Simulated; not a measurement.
Mg3Sb2:
```yaml
crystal:
  lattice:
    - [4.55164, 0.00000, 0.00000]
    - [-2.27582, 3.94183, 0.00000]
    - [0.00000, 0.00000, 7.17682]
  atoms:
    - { symbol: Sb, position: [0.33333, 0.66667, 0.22417] }
    - { symbol: Sb, position: [0.66667, 0.33333, 0.77583] }
    - { symbol: Mg, position: [0.00000, 0.00000, 0.00000] }
    - { symbol: Mg, position: [0.33333, 0.66667, 0.63265] }
    - { symbol: Mg, position: [0.66667, 0.33333, 0.36735] }
```

Relaxed with PBEsol. Special points in fractions of this cell's reciprocal vectors: Γ (0.000, 0.000, 0.000); M (0.500, 0.000, 0.000); K (0.333, 0.333, 0.000); A (0.000, 0.000, 0.500); L (0.500, 0.000, 0.500); H (0.333, 0.333, 0.500).

Question: List the band energies nearest the valence-band maximum at these points for the unnamed program at the PBEsol level (PAW).

Answer: In eV from the valence-band maximum; about four levels below and three above (degenerate sets whole), none deeper than 8.9 eV; points with the same levels are listed once.

```
k                          below                above
-  -----------------------------  -------------------
Γ   -1.16 -1.16 -0.44 -0.44 0.00  1.09 1.16 3.01 3.01
M        -3.34 -2.39 -2.27 -0.93       0.31 1.93 2.10
K  -3.68 -3.68 -2.64 -2.64 -2.59  0.21 4.11 4.23 4.23
A        -0.82 -0.82 -0.80 -0.80  1.69 1.84 2.66 2.66
L        -1.95 -1.72 -1.68 -1.58       0.48 1.23 1.72
H        -4.11 -3.42 -1.01 -1.01       1.74 1.74 2.48
```

Space group P-3m1 (La2O3 or Ni2Al3 type). The cell was relaxed with PBEsol under the symmetry of its start. Scalar-relativistic: spin–orbit coupling is off unless named, which matters more the heavier the elements.

Potentials: the later of the program's two PAW sets.
